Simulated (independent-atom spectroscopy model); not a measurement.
Simulated microprobe data: single-scattering Monte Carlo (8000 tracks, Dirac elastic cross sections, Joy-Luo stopping), k-ratios against notional pure-element standards, absorption on the way out, no fluorescence or Coster-Kronig feeding. H to Be give no line.

**Question.** At 10 keV and take-off angle 40° a compound of density 9.542 g/cm³ gives the k-ratios La Lα 0.0559, Sb Lα 0.622, Os Mα 0.279. It holds only these elements. What is its simplest formula?

**Answer.** The composition follows by iterating the matrix correction: LaSb₁₂Os₄, with mass fractions La 5.9 %, Sb 61.9 %, Os 32.2 %. The matrix corrections, mass fraction over k-ratio, are La 1.05, Sb 1.00, Os 1.16; the escaping fractions of the generated X-rays are La 0.92, Sb 0.92, Os 0.79.

Run: 0.34 s of CPU time on 1 thread of Intel(R) Xeon(R) Processor @ 2.60GHz (shared host), peak memory 0.87 GiB. The time includes the standards where they had not yet been cached.
